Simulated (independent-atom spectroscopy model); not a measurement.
Calculated with the Sherman equation for a thick sample under monochromatic light: primary fluorescence only, ideal detector. Only a fixed set of main lines is modelled (Kα, Kβ; from Sc Lℓ, Lη, Lα, Lβ1-4,6,15, Lγ1-3; from Gd Mα and Mβ, which are rough), and Siegbahn partners within 80 eV are merged at their weighted mean. Lines under 1 keV or 0.3 % are left out. Conditions: 15 keV photons, incidence 45°, take-off 45° from the surface.

Question: Which composition gives this spectrum?

```
energy (keV)  relative intensity
       2.905                 2.8
       3.112                 1.1
       3.286               100.0
       3.335                 3.7
       3.487                48.0
       3.559                23.5
       3.606                 1.9
       3.608                0.92
       3.714                14.5
       3.768                66.4
       3.922                 3.6
       4.029                34.7
       4.101                22.8
       4.160                 2.6
       4.173                0.52
       4.302                 8.5
       4.572                 4.4
       4.829                 4.3
```

A. In₂Te₃
B. In₄Te₃
C. InTe
D. In₃Te₄

Answer: B. Assignments: 2.905 In Lℓ, 3.112 In Lη, 3.286 In Lα1,2, 3.335 Te Lℓ, 3.487 In Lβ1, 3.559 In Lβ3,4, 3.606 Te Lη, 3.608 In Lβ6, 3.714 In Lβ2,15, 3.768 Te Lα1,2, 3.922 In Lγ1, 4.029 Te Lβ1, 4.101 Te Lβ3,4, 4.160 In Lγ2,3, 4.173 Te Lβ6, 4.302 Te Lβ2,15, 4.572 Te Lγ1, 4.829 Te Lγ2,3. In a thick sample the intensity ratios also depend on absorption in the matrix, so the composition follows only by matching a full calculation.
